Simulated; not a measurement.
GeSe (rock salt, Fm-3m) at seven volumes, PBEsol in a plane-wave PAW code, scaled uniformly. One row is withheld.

```json
[
 {"V (Å³/atom)": "19.551", "P (GPa)": "?"},
 {"V (Å³/atom)": "20.195", "P (GPa)": "4.73"},
 {"V (Å³/atom)": "20.840", "P (GPa)": "2.21"},
 {"V (Å³/atom)": "21.484", "P (GPa)": "0.06"},
 {"V (Å³/atom)": "22.129", "P (GPa)": "-1.79"},
 {"V (Å³/atom)": "22.773", "P (GPa)": "-3.37"},
 {"V (Å³/atom)": "23.418", "P (GPa)": "-4.73"}
]
```

### Question
Fit the shown pressures and predict the withheld one.

### Answer
P = (3/2)B₀(x^(7/2) − x^(5/2))[1 + (3/4)(B′ − 4)(x − 1)] with x = (V₀/V)^(2/3). Least squares on the six rows gives V₀ = 21.503 Å³/atom, B₀ = 66.2 GPa, B′ = 4.15. At V = 19.551, x = 1.0655 and P = 7.68 GPa. The run itself gave 7.68 GPa.

The first step of the workflow began from a Materials Project structure, measured or hypothetical; the Crystallography Open Database copy checked does not list it. It is not the phase usual at ambient conditions (space group No. 62). Symmetry was held in the PBEsol relaxation. At this level the phase is dynamically unstable (imaginary phonons).

Potentials: the earlier of the program's two PAW sets. The files were generated under PBE; for other functionals the program regenerates the frozen cores, and for LDA and PBEsol the local potential too.
